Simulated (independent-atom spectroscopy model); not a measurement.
Calculated: angle-resolved photoelectron peak ratio of a uniform film on a substrate, with effective attenuation lengths from TPP-2M inelastic mean free paths (nominal band gaps) corrected for elastic scattering by the single-scattering albedo, Dirac-Hartree-Slater cross sections, magic-angle geometry in the dipole approximation. Angles are from the surface normal. Film GaN (5.82 g/cm³) on Al₂O₃ (3.95 g/cm³), photon energy 1486.7 eV, peaks Ga 2p3/2 (film) and O 1s (substrate).

Attenuation lengths: 0.727 nm for the film peak in the film, 1.54 nm for the substrate peak in the film and 2.06 nm in the substrate.

Problem. The model is R = R∞·[1 − exp(−d/(L_f cos θ))]/exp(−d/(L_s cos θ)), with L_f and L_s the lengths of the film and substrate peaks in the film, and R∞ = 1.544 the ratio of the two bulk signals. How thick is the film?

```
emission angle (°)  film/substrate ratio
                 0                  71.3
                10                  75.7
                20                  91.2
                30                   129
                40                   230
```

Solution. d = 5.9 nm. At normal emission 1 − exp(−d/L_f) = 1.00 and exp(−d/L_s) = 0.0217, which gives R ≈ 71.3.
